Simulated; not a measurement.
Space group Pm-3m (No. 221); a = b = c = 2.9397 Å, α = β = γ = 90.00°

```json
[
 {"atom": "B", "site": "1a", "symmetry": "m-3m", "x": "0.0000", "y": "0.0000", "z": "0.0000"},
 {"atom": "As", "site": "1b", "symmetry": "m-3m", "x": "0.5000", "y": "0.5000", "z": "0.5000"}
]
```

Q: List the strongest reflections for Cu Kα radiation (λ = 1.54184 Å).

A: Simulated powder pattern, Cu Kα, λ = 1.54184 Å (kinematic, ideal powder, no thermal factors, no anomalous dispersion; the 30 strongest lines at most, above 1 %, up to 2θ = 90°):

```
2θ (°)  I/Imax (%)    hkl
------  ----------  -----
30.41           89  (100)
43.54          100  (110)
54.03           24  (111)
63.27           16  (200)
71.80           31  (210)
79.94           33  (211)
```

The structure was relaxed: PBE, not spin-polarised, no dispersion term. This is a model phase: the elements were set into a structure type, and it need not exist. By spglib and pymatgen, symprec 0.01 Å.
